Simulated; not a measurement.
The relaxed structure here is a generated cell of TiTe2: the first start was made by placing the elements on the sites of a structure type, and the end was not matched to a known phase here, so it may be hypothetical. Known forms of TiTe2 include space group No. 164.

A relaxed structure of TiTe$_{2}$. Calculation: PBE (plane waves to 420 eV, PAW, scalar-relativistic).

```cif
data_Te4Ti2
_chemical_formula_sum 'Ti2 Te4'
_space_group_name_H-M_alt 'P 1'
_space_group_IT_number 1
_cell_length_a 6.78663
_cell_length_b 6.78663
_cell_length_c 6.78663
_cell_angle_alpha 132.142
_cell_angle_beta 132.142
_cell_angle_gamma 70.005
loop_
_space_group_symop_operation_xyz
  'x, y, z'
loop_
_atom_site_label
_atom_site_type_symbol
_atom_site_fract_x
_atom_site_fract_y
_atom_site_fract_z
_atom_site_occupancy
Ti1 Ti 0.50000 0.50000 0.00000 1
Ti2 Ti 0.25000 0.75000 0.50000 1
Te1 Te 0.25009 0.25009 0.00000 1
Te2 Te 0.00009 0.50009 0.50000 1
Te3 Te 0.49991 0.99991 0.50000 1
Te4 Te 0.74991 0.74991 0.00000 1
```

Problem. Determine the symmetry and give the standard cell with its independent sites.

Solution. Space group I4₁/amd, origin choice 1 (No. 141); a = b = 5.505 Å, c = 11.118 Å, α = β = γ = 90.00°

```tsv
atom	site	symmetry	x	y	z
Ti	4b	-4m2	0.0000	0.0000	0.5000
Te	8e	2mm.	0.0000	0.0000	0.2501
```

This is the anatase type.

Problem. Give the shortest distances between elements (the closest pairs, up to four, under 3.6 Å).

Solution. Te–Ti 2.75 Å.

The volume per atom is 28.08 Å³, the band gap is zero (metallic) and the density of states at the Fermi level is about 0.68 states/eV/atom (0.05 eV Fermi–Dirac broadening, 12×12×12 k-mesh).

The calculation was run without spin polarisation, so magnetic order was not tested.

The run could not lose the symmetry of its start: the end is stationary, and may be a saddle point rather than a minimum.
